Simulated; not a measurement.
Q: Name crystals whose computed values (plane-wave PAW PBEsol) fall in these windows: gap (eV) 0.37 to 0.49; G_Hill (GPa) 51 to 70; Θ_D (K) 550 to 740.

A: 

| crystal | gap (eV) | G_Hill (GPa) | Θ_D (K) |
|---|---|---|---|
| Si, P6_3/mmc (Si on 4f, Si on 4e) | 0.44 | 60.7 | 620 |
Others may fit too.

Not the usual ambient phase: Si, P6_3/mmc (Si on 4f, Si on 4e). The cell was relaxed under the symmetry of its start.

Potentials: the later of the program's two PAW sets.
